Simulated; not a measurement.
**Cd3Te2 and its competing phases**

These are results of DFT PBE, scalar-relativistic, plane waves, PAW, not measurements. All cells share a 420 eV cutoff and Γ-centred k meshes spaced about 0.3 Å⁻¹ or finer (0.25 for metals, 2π included). No spin polarisation.

Energies over the elements count from the elements' standard structures at the same level, with no fitted energy shifts.

Temperature and zero-point effects are left out. Spin–orbit coupling, which can matter for Te, is left out. The reference form of Te is held partly by dispersion forces, which this level lacks.

The competitors are the elements and 2 reference phases of this chemical system (from databases or known types: CdTe, CdTe2), relaxed at the same level; other known phases may be missing.

The candidate was reached from: a cell proposed by chemical analogy.

```
Cd Te
1.0
     4.62632    0.00000    0.00000
     0.00000    4.62632    0.00000
     0.00000    0.00000    9.59184
Cd Te
3 2
Direct
  0.50000 0.50000 0.35853
  0.50000 0.50000 0.64147
  0.00000 0.00000 0.00000
  0.00000 0.50000 0.17617
  0.50000 0.00000 0.82383
```

Question: Is it stable, and against what?

Answer: Not stable. Its formation energy is -0.252 eV/atom. The lowest competing mixture at this composition is this:

```json
{"phase": "Cd", "space group": "-", "source": "element", "share of atoms": "0.2000", "ΔE_f (eV/atom)": "-0.0060"}
{"phase": "CdTe", "space group": "F-43m (No. 216)", "source": "COD", "share of atoms": "0.8000", "ΔE_f (eV/atom)": "-0.464"}
```

The lowest database cell of Cd (-0.0060) lies slightly below the reference, hence the non-zero entry.

The mixture lies at -0.372 eV/atom, and the candidate lies 120 meV/atom above it (121 meV/atom from unrounded values). The candidate matches no cell in the subsets of the Crystallography Open Database and the Materials Project at hand. It is metastable at best. Phonons aren't part of this comparison.
